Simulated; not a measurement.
An input:

Input:
```yaml
crystal:
  lattice:
    - [0.0, 2.3146943874, 2.3146943874]
    - [2.3146943874, 0.0, 2.3146943874]
    - [2.3146943874, 2.3146943874, 0.0]
  atoms:
    - { symbol: Na, position: [0.0, 0.0, 0.0] }
    - { symbol: F, position: [0.5, 0.5, 0.5] }
kpoints:
  mp_grid: { grid: [10, 10, 10] }
  band_path:
    path:
      - [[0.0, 0.0, 0.0], [0.5, 0.0, 0.5], [0.625, 0.25, 0.625]]  # Γ-X-U
      - [[0.375, 0.375, 0.75], [0.0, 0.0, 0.0], [0.5, 0.5, 0.5], [0.5, 0.25, 0.75], [0.5, 0.0, 0.5]]  # K-Γ-L-W-X
      - [VBM, CBM]
    npoints: 18
basis: { xc_grid: 2 }
hamiltonian:
  xc: pbesol
  pseudopotentials: { kind: paw }
scf:
  n_extra_bands: 8
  convergence: { dr2_threshold: 0.0000000001 }
  occupations: { method: fixed }
checkpoint: { write: static.run }
output:
  forces: true
  stress: true
  eigenvalues: true
  cutoff_correction: 700 eV
  dos:
    e_range: [-15.0, 12.0]
    de: 0.05
    nscf_kmesh: { grid: [16, 16, 16] }
    projected: { site_lists: { cell: [F, Na] } }
```

**Question.** How many symmetry operations and irreducible k-points will the run report?

**Answer.** 48 operations, 47 of 1000 k-points.

**Question.** With a cutoff of 420 eV, how many plane waves at Γ?

**Answer.** 531.

It took around 6 core-seconds (rough) on shared server cores.

Space group Fm-3m (rock salt). The PBEsol relaxation kept the symmetry of its start; of distortions, only those at the zone centre were tested.

Potentials: the later of the program's two PAW sets.

The program is a plane-wave DFT code.
